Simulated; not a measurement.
# NaHI$_{2}$ in the program, settings compared

Input:

```yaml
crystal:
  lattice:
    - [1.669979, -4.284842, -0.004733]
    - [-0.060038, 2.400557, -3.853447]
    - [4.979044, 4.110462, -0.001276]
  atoms:
    - { symbol: Na, position: [0.985353, 0.996685, 0.983063] }
    - { symbol: H, position: [0.524064, 0.531619, 0.506653] }
    - { symbol: I, position: [0.423899, 0.585784, 0.238513] }
    - { symbol: I, position: [0.600157, 0.434835, 0.751929] }
kpoints:
  mp_grid: { grid: [5, 5, 3], shift: [0.5, 0.0, 0.0] }
magnetization:
  spin_polarized: true
scf:
  occupations: { method: fermi_dirac, width: 0.0226 }
hamiltonian:
  pseudopotentials: { kind: paw }
  xc: pbesol
basis:
  ecutwfc: 420
total_charge: 1.0
output:
  forces: true
  stress: true
  eigenvalues: true
```

Launch command:

```bash
dft run input.yaml --threads 1 --pin off --max-ram 2560MiB --backend cpu --events-out ev --progress --plain --runs-dir out
```

Origin of the cell: a cell with some sites substituted, so it need not be a known compound.

Output of this run (shortened):

```
Pseudopotentials: kind: paw
Pseudopotential: Na, paw, valence charge 9, recommended cutoff 420 eV (normal), Na.paw
Pseudopotential: H, paw, valence charge 1, recommended cutoff 420 eV (normal), H.paw
Pseudopotential: I, paw, valence charge 17, recommended cutoff 420 eV (normal), I.paw
Functional definition: PBEsol
  exchange = pbesol_x
  correlation = pbesol_c
Crystal: 4 atoms, lattice volume = 108.716 Å³
Basis set: ecut = 420 eV, 2137 PW (Γ), exchange–correlation on 64×64×90 points (8 copies of the dense FFT grid, shifted against one another)
Bands: 26, of which v1, the nominal top of the filled ones, is band 22 counted from 1 (21 counted from 0)
Symmetry: 1 space group operations
Space group: P1 (ITA 1), of the structure as read, at distance tolerance 4.8e-5 Å
k-points: 38 of 75 (time reversal used)
[… 7 lines left out …]
Initial density: superposition of atomic densities (chi_scale 0.1, normalization cell, long waves kept (reshape's long-wave potential 0.03 eV rms))
Functional: x = pbesol(κ = 0.804, μ = 0.123457), c = pbesol(β = 0.046)
SCF iter   1: F=—  HF=-16364.011174 eV  Δρ=4.10e-2  dr2=7.30e0  dr2_m=0.00e0  M=0.000 μB ∫|m|=0.000 μB
SCF iter   2: F=—  HF=-16361.895171 eV  Δρ=2.58e-2  dr2=3.26e0  dr2_m=0.00e0  M=0.000 μB ∫|m|=0.000 μB
SCF iter   3: F=—  HF=-16360.131186 eV  Δρ=1.14e-2  dr2=2.28e-1  dr2_m=7.74e-2  M=1.000 μB ∫|m|=1.000 μB
SCF iter   4: F=—  HF=-16360.281172 eV  Δρ=5.94e-3  dr2=2.05e-1  dr2_m=6.39e-3  M=0.666 μB ∫|m|=0.674 μB
SCF iter   5: F=—  HF=-16360.241010 eV  Δρ=4.09e-3  dr2=1.14e-1  dr2_m=4.18e-3  M=0.557 μB ∫|m|=0.565 μB  defer=3
[… 4 lines left out …]
SCF iter  10: F=—  HF=-16360.223865 eV  Δρ=5.87e-5  dr2=5.61e-5  dr2_m=0.00e0  M=0.000 μB ∫|m|=0.000 μB
SCF iter  11: F=—  HF=-16360.223900 eV  Δρ=4.31e-5  dr2=1.76e-5  dr2_m=0.00e0  M=0.000 μB ∫|m|=0.000 μB
SCF iter  12: F=—  HF=-16360.223914 eV  Δρ=1.34e-5  dr2=2.21e-6  dr2_m=0.00e0  M=0.000 μB ∫|m|=0.000 μB
SCF iter  13: F=—  HF=-16360.223916 eV  Δρ=7.69e-6  dr2=4.49e-7  dr2_m=0.00e0  M=0.000 μB ∫|m|=0.000 μB
SCF iter  14: F=-16360.223916 eV  HF=-16360.223916 eV  Δρ=2.76e-6  dr2=5.12e-8  dr2_m=0.00e0  M=0.000 μB ∫|m|=0.000 μB
SCF 1 converged in 14 iterations: F = -16360.223916 eV  dr2 = 5.12e-8
SCF converged after 14 iterations
Magnetization: 0.0000 μB (21.5000 up, 21.5000 down)
Absolute magnetization: 0.0000 μB (∫|ρ↑−ρ↓|)
Spin contamination: 0.0000 ħ² per cell (⟨S²⟩ above its minimum at these occupations)
Per-site moments (μB) at R_I (Å): [(0.0, 1.182361), (0.0, 0.608291), (0.0, 0.665761), (0.0, 0.608291)]
Free energy (F): -16360.223916 eV
Harris-Foulkes:  -16360.223916 eV  (|F-HF|=1.03e-8)
Internal energy: -16360.218694 eV  (E = F + TS)
E sigma→0 (E₀):  -16360.221305 eV
Entropy (-TS):   -0.005222 eV (-1.306 meV/atom)
Fermi energy:    3.764328 eV
--- Per-component energies (eV) ---
  E_band       = -1024.807818
  E_kinetic    = 511.723896
  E_local      = -5649.371846  (includes V_loc(G=0)·N_el)
  E_nonlocal   = -60.918585
  E_hartree    = 2677.870539
  E_xc         = -295.845172
  E_vxc        = -310.468890  (∫ρ·V_xc dr)
  E_paw        = -9725.770538  (= ΣΔE_a)
  E_vpaw       = -871.504570  (= ΣTr[D̂ρ^β])
  E_aug_tail   = -0.001358  (compensation charges beyond the density's cutoff)
  E_ewald      = -3818.784609
  E_core_change = 0.878978  (= ΣΔE_core)
  E_smearing   = -0.005222  (= −TS)
[… 2 lines left out …]
--- Forces (eV/Å), atoms counted from 1 ---
  atom   1  Na     0.278963    -0.094445    -0.262408
  atom   2  H     -2.671161    -0.768496    -1.277252
  atom   3  I     -4.580495    -1.568537    -0.586654
  atom   4  I      6.972712     2.431485     2.126331
  max |Σ_I F_I| component: 1.90e-5 eV/Å
--- Stress (GPa, compression-positive) ---
       27.020731       8.165586       4.279076
        8.165584       6.641320       1.932895
        4.279074       1.932895       5.963947
  P = ⅓ Tr σ = 13.2087 GPa (132.087 kbar)
```

The same input was run again with these changes:

1. `scf.mixing.algorithm` default → anderson; `scf.mixing.beta` default → 0.5; `scf.mixing.ndim` default → 2
2. `accuracy` default → medium; `scf.mixing.preconditioner` default → ldos; `scf.mixing.algorithm` default → broyden; `scf.mixing.beta` default → 0.05
3. `scf.mixing.preconditioner` default → kerker; `hamiltonian.dispersion` default → d3bj
4. `basis.ecutwfc` 420 → "400 K"; `scf.max_iter` default → 80

| run | end | SCF iterations | P (GPa) | max force component (eV/Å) | moment (μB) | ΔE(σ→0) (meV/atom) |
| --- | --- | --- | --- | --- | --- | --- |
| base | converged | 14 | – | 6.973 | 0.00 | 0 |
| 1 | converged | 21 | – | 6.973 | 0.00 | 0.00 |
| 2 | converged | 21 | – | 6.973 | 0.00 | 0.00 |
| 3 | converged | 14 | – | 6.957 | 0.00 | – |
| 4 | input refused | 0 | – | – | – | – |

Energies are compared only where functional, datasets, charge and starting cell are the same.

Caveats of the base run: charged cell with a uniform background, whose pressure depends on convention; no moments, though an odd count or open d shells may carry them; no spin-orbit coupling, though heavy elements are present; spin is on but no moment was typed; the given cell is far from equilibrium, with atoms too close or a volume far off; the k mesh is coarse if the cell is a metal.

The base run ran for 26 s on 1 thread of Arm Neoverse V1, on a shared host, peak memory 0.42 GiB, from the program's own first density.
